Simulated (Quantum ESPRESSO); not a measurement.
## Band energies of GaAlN2 at +1 % isotropic strain

```
GaAlN2
1.0
    3.17440     0.00000     0.00000
    0.00000     3.17440     0.00000
    0.00000     0.00000     4.46813
N Al Ga
2 1 1
Direct
  0.50000   0.00000   0.73955
  0.00000   0.50000   0.26045
  0.50000   0.50000   0.50000
  0.00000   0.00000   0.00000
```

norm-conserving PBE (stringent potentials; Quantum ESPRESSO, 114 Ry, scalar-relativistic); path ΓXMΓZRAZ,XR,MA; energies in eV from the valence-band maximum.

| k (1/Å) | point | band 13 | band 14 | band 15 | band 16 | band 17 | band 18 | band 19 | band 20 |
|---|---|---|---|---|---|---|---|---|---|
| 0.00 | Γ | -2.25 | -2.25 | -0.19 | 0.00 | 0.00 | 2.64 | 3.55 | 7.48 |
| 0.33 |  | -3.25 | -2.04 | -1.39 | -0.46 | -0.05 | 3.78 | 4.45 | 8.18 |
| 0.77 |  | -3.95 | -3.49 | -1.90 | -1.28 | -0.41 | 5.92 | 6.60 | 8.10 |
| 0.99 | X | -4.36 | -2.83 | -2.78 | -0.96 | -0.66 | 6.86 | 7.08 | 7.93 |
| 1.10 |  | -4.35 | -2.81 | -2.76 | -1.04 | -0.77 | 6.85 | 6.93 | 7.91 |
| 1.54 |  | -4.42 | -2.47 | -2.45 | -2.10 | -2.09 | 4.71 | 4.88 | 7.22 |
| 1.87 |  | -4.81 | -2.21 | -2.20 | -2.19 | -2.19 | 3.44 | 3.45 | 6.31 |
| 1.98 | M | -4.85 | -2.19 | -2.18 | -2.18 | -2.18 | 3.34 | 3.34 | 6.24 |
| 2.30 |  | -4.47 | -2.65 | -2.62 | -1.96 | -1.94 | 3.93 | 4.38 | 6.77 |
| 2.63 |  | -3.54 | -3.15 | -3.08 | -1.36 | -1.31 | 5.02 | 6.00 | 7.73 |
| 3.06 |  | -2.72 | -2.67 | -1.14 | -0.44 | -0.32 | 3.83 | 4.49 | 8.18 |
| 3.38 | Γ | -2.25 | -2.25 | -0.19 | 0.00 | 0.00 | 2.64 | 3.55 | 7.48 |
| 3.85 |  | -1.85 | -1.80 | -1.80 | -0.60 | -0.60 | 4.38 | 4.77 | 7.87 |
| 4.08 | Z | -2.53 | -1.49 | -1.49 | -0.97 | -0.97 | 5.13 | 5.24 | 7.75 |
| 4.18 |  | -2.65 | -1.48 | -1.47 | -0.98 | -0.96 | 5.22 | 5.28 | 7.78 |
| 4.58 |  | -4.49 | -1.22 | -1.17 | -0.94 | -0.77 | 5.58 | 6.26 | 8.15 |
| 4.87 |  | -5.73 | -0.99 | -0.91 | -0.66 | -0.59 | 5.16 | 6.42 | 8.73 |
| 5.07 | R | -6.00 | -0.93 | -0.83 | -0.58 | -0.54 | 5.00 | 6.37 | 9.01 |
| 5.27 |  | -5.89 | -1.30 | -1.09 | -0.90 | -0.66 | 5.47 | 6.73 | 8.28 |
| 5.57 |  | -5.32 | -2.70 | -2.51 | -1.43 | -1.36 | 6.81 | 7.01 | 7.03 |
| 5.96 |  | -4.33 | -3.84 | -3.35 | -2.91 | -2.78 | 6.16 | 6.17 | 8.48 |
| 6.06 | A | -4.28 | -3.78 | -3.15 | -3.09 | -3.09 | 6.14 | 6.14 | 8.55 |
| 6.25 |  | -4.45 | -3.85 | -3.49 | -2.58 | -2.41 | 6.22 | 6.24 | 8.30 |
| 6.62 |  | -4.68 | -3.18 | -3.18 | -1.17 | -0.92 | 7.02 | 7.08 | 7.16 |
| 6.90 |  | -4.12 | -2.49 | -2.31 | -0.81 | -0.51 | 6.32 | 7.21 | 7.90 |
| 7.27 |  | -2.88 | -1.62 | -1.37 | -1.06 | -0.86 | 5.39 | 5.43 | 7.83 |
| 7.46 | Z | -2.53 | -1.49 | -1.49 | -0.97 | -0.97 | 5.13 | 5.24 | 7.75 |
| 7.46 | X | -4.36 | -2.83 | -2.78 | -0.96 | -0.66 | 6.86 | 7.08 | 7.93 |
| 7.86 |  | -5.53 | -1.45 | -1.36 | -0.94 | -0.59 | 5.69 | 6.81 | 8.29 |
| 8.16 | R | -6.00 | -0.93 | -0.83 | -0.58 | -0.54 | 5.00 | 6.37 | 9.01 |
| 8.16 | M | -4.85 | -2.19 | -2.18 | -2.18 | -2.18 | 3.34 | 3.34 | 6.24 |
| 8.47 |  | -4.69 | -2.74 | -2.58 | -2.58 | -2.51 | 4.28 | 4.28 | 7.06 |
| 8.87 | A | -4.28 | -3.78 | -3.15 | -3.09 | -3.09 | 6.14 | 6.14 | 8.55 |

The PBE gap is direct, 2.64 eV at Γ.

Spin-orbit splittings are left out.

Geometry strained from the cell relaxed with PBEsol, atoms relaxed again.

The structure is a Materials Project entry; no match was found in the copy of COD used, and its stability was not checked.
